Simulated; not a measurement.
Hf$_{2}$NO$_{2}$:
```xyz
5
Lattice="3.2071 0.0000 0.0000 -1.6036 2.7774 0.0000 0.0000 0.0000 36.0000" Properties=species:S:1:pos:R:3 pbc="T T F"
O      0.0000     1.8516    15.6953
Hf     1.6036     0.9258    16.6681
N      0.0000     0.0000    18.0000
Hf     0.0000     1.8516    19.3319
O      1.6036     0.9258    20.3047
```
The layer is periodic in x and y and isolated along z.

In-plane strain on the r²SCAN+D4-relaxed layer, atoms relaxed; r²SCAN+D4 in a plane-wave PAW code. Strained cells keep their symmetry and size, so buckling under compression is not allowed; words on stability below refer to the unstrained layer.

```csv
strain x / y (%),ΔE (meV/atom),tension xx (N/m),tension yy (N/m),thickness (Å),work function (eV)
-2 / -2,16.2,-7.58,-7.58,4.70,4.63
-1 / 0,?,?,?,?,?
0 / 0,0.0,0.00,0.00,4.61,4.39
1 / 0,?,?,?,?,?
2 / 2,14.9,6.45,6.45,4.52,4.17
```

Problem. What belongs in the gaps?

Solution. 
- 1 / 0, ΔE (meV/atom): 1.5
- 1 / 0, tension xx (N/m): 2.65
- 1 / 0, tension yy (N/m): 0.75
- 1 / 0, thickness (Å): 4.59
- 1 / 0, work function (eV): 4.33
- -1 / 0, ΔE (meV/atom): 1.5
- -1 / 0, tension xx (N/m): -2.77
- -1 / 0, tension yy (N/m): -0.81
- -1 / 0, thickness (Å): 4.63
- -1 / 0, work function (eV): 4.45

Space group P-3m1 (M2XT2 MXene (fcc sites)-type). The layer was typed in or built on a layer type; whether it exists free-standing was not checked. The cell was relaxed with r²SCAN+D4 under the symmetry of its start; whether a distortion lowers the energy is not shown. The workflow began spin-polarised and lost its moments. Scalar-relativistic: spin–orbit coupling is off unless named, which matters more the heavier the elements.

Potentials: the later of the program's two PAW sets.
